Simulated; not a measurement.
Ce (fcc (Cu type)) was relaxed and computed twice (plane waves, PAW), once with LDA and once with r²SCAN.

```json
[
 {"": "cell", "run 1": "a = b = c = 4.5194 Å, α = β = γ = 90.00°", "run 2": "a = b = c = 4.662 Å, α = β = γ = 90.00°"}
]
```

### Question
Which run used which functional?

### Answer
Run 1 is LDA, run 2 is r²SCAN.

With the 4f shell in the valence, where a lower state may exist: Ce, fcc (Cu type). Relaxed far from the usual cell of the phase: Ce, fcc (Cu type) with LDA; Ce, fcc (Cu type) with r²SCAN. Began spin-polarised and lost the moments: Ce, fcc (Cu type) with LDA; Ce, fcc (Cu type) with r²SCAN. All cells were relaxed under the symmetry of their starts (and spin orders); stability against distortions was not tested throughout. No Hubbard U is applied. Spin–orbit coupling is left out wherever it is not named.

Potentials: the earlier of the program's two PAW sets. The files were generated under PBE; for other functionals the program regenerates the frozen cores, and for LDA and PBEsol the local potential too.

The program is a plane-wave DFT code.
